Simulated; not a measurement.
Mg2Si (antifluorite type, space group Fm-3m)

```
CELL_PARAMETERS angstrom
      0.00000     3.16984     3.16984
      3.16984     0.00000     3.16984
      3.16984     3.16984     0.00000
ATOMIC_POSITIONS crystal
  Si 0.00000 0.00000 0.00000
  Mg 0.25000 0.25000 0.25000
  Mg 0.75000 0.75000 0.75000
```

Equation-of-state scan: isotropic scaling of the cell above, V₀ being its volume. Symmetry pins the atoms to their sites.

Computed with r2SCAN (plane waves to 500 eV, PAW, scalar-relativistic). k mesh 9×9×9 (Γ-centred), Fermi-Dirac smearing 0.05 eV. E stands for the smeared free energy. Stress and pressure are positive under compression. Mg2Si was relaxed with its symmetry unable to fall. The PAW data are the program's earlier set. The zero of ΔE is the relaxed starting cell.

```
V (Å³/atom)  ΔE (meV/atom)
-----------  -------------
19.110                45.9
19.535                28.3
19.959            withheld
20.384                 6.6
20.809                 1.6
21.233                 0.0
21.658                 1.5
22.083                 5.8
22.507                12.6
22.932                21.6
23.357                32.8
```

Question: Fit a third-order Birch-Murnaghan form (E₀, V₀, B₀, B₀′ free) to the given rows and predict ΔE at V = 19.959.

Answer: Least squares on the 10 given rows: ΔE = E₀ + (9V₀B₀/16)·y²·[2 + (B₀′ − 4)y], y = (V₀/V)^(2/3) − 1, with V₀ = 21.233 Å³/atom, B₀ = 58.04 GPa (160.2 GPa = 1 eV/Å³; the term in eV is multiplied by 1000), B₀′ = 4.06, E₀ = 0.01 meV/atom; root-mean-square residual 0.02 meV/atom. At 19.959 the fit gives 15.4 meV/atom; the calculation gives 15.4 meV/atom, the same to the digits shown. For the pressure the fit gives 4.07 GPa against the computed 4.07 GPa.

(Under strain, the slope of the energy per volume gives the stress and its curvature an elastic modulus.)
